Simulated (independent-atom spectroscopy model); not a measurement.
Simulated ion backscattering from a thin film (Rutherford cross sections with L'Ecuyer screening, mean atomic weights, no energy loss or resonances); ideal resolution, and atoms about as light as the ion give no peak. Conditions: 1 MeV ⁴He ions, scattering angle 160°.

Task: Which composition gives this spectrum?

```
energy (keV)  relative intensity
         371                 3.5
         843                24.1
         915               100.0
```

In this model the signal per atom, relative to the largest, is 0.0116 for the peak at 371, 0.322 for the peak at 843, 1.00 for the peak at 915.

A. Lu₂Zr₄O₁₃
B. Lu₂Zr₃O₁₂
C. Lu₄Zr₃O₁₂
D. Lu₂Zr₄O₁₁

Result: C. Assignments: 371 O, 843 Zr, 915 Lu. Intensity over signal per atom gives O 3.5/0.0116 ≈ 300, Zr 24.1/0.322 ≈ 75, Lu 100.0/1.00 ≈ 100, in the ratio 12 : 3 : 4.
